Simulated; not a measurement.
NaZnInS3O12, one structure, two calculations

Cell: a computed structure from the Materials Project (it need not be an observed phase), atoms as given.

```cif
data_NaZnInS3O12
_symmetry_space_group_name_H-M 'R3c:H'
_symmetry_Int_Tables_number 161
_cell_length_a 8.7616
_cell_length_b 8.7616
_cell_length_c 23.0809
_cell_angle_alpha 90.000
_cell_angle_beta 90.000
_cell_angle_gamma 120.000
loop_
_atom_site_label
_atom_site_type_symbol
_atom_site_symmetry_multiplicity
_atom_site_Wyckoff_symbol
_atom_site_fract_x
_atom_site_fract_y
_atom_site_fract_z
Na Na 6 a 0.0000 0.0000 0.4971
Zn Zn 6 a 0.0000 0.0000 0.3500
In In 6 a 0.0000 0.0000 0.6503
S S 18 b 0.9638 0.3366 0.5843
O13 O 18 b 0.2125 0.0252 0.3026
O19 O 18 b 0.7803 0.9711 0.6974
O25 O 18 b 0.0215 0.8278 0.4113
O31 O 18 b 0.9814 0.1751 0.5886
```

One atom of each set is listed; the run and its k-mesh use a cell of 36 atoms with edges of 9.21, 9.21, 9.21 Å.

First run. The numbers come from a DFT calculation (PBE, plane waves and PAW, scalar-relativistic, 420 eV cutoff, Γ-centred 3×3×3 k-points, Fermi–Dirac smearing 0.02 eV).

```
site  V_zz (10²¹ V/m²)     η
  Na             -0.78  0.00
  Zn             0.074  0.00
  In              0.23  0.00
   S             -1.70  0.29
 O13             14.65  0.12
 O19             15.34  0.17
 O25             14.37  0.20
 O31             15.02  0.29
```

Second run. The same atoms and settings, except that the gradients are read without the response of the frozen cores to their surroundings (frozen_core: stored), which the first run includes.

(1) What does the second run give?

Results:

(1) 

| site | V_zz | η | change of V_zz |
| --- | --- | --- | --- |
| Na | -0.78 | 0.00 | 0.00 |
| Zn | -0.020 | 0.00 | -0.09 |
| In | <0.005 | – | -0.23 |
| S | -1.65 | 0.26 | +0.05 |
| O13 | 15.10 | 0.12 | +0.45 |
| O19 | 15.80 | 0.16 | +0.46 |
| O25 | 14.80 | 0.20 | +0.43 |
| O31 | 15.46 | 0.29 | +0.44 |

The largest change of V_zz is on O19, from 15.34 to 15.80. In per cent, |V_zz| changes by -1 on Na, -3 on S, +3 on O (all sites that start above 0.5).

The largest force is 0.4 eV/Å, so the atoms aren't at the calculated equilibrium and relaxing them would move these values. Without spin–orbit coupling (the program notes it for In) the gradients can shift by some per cent, and by up to a factor of two, as the program warns.

Of two timed runs behind this (inputs of 36 atoms), the shorter took 1.7 min of wall time and the longer 1.8 min, on one thread of Arm Neoverse V1. Launch command: `dft run input.yaml --threads 1 --pin off --max-ram 2560MiB --backend cpu --events-out ev --progress --plain --runs-dir out`. The hosts were shared with other jobs. The program was a development build.
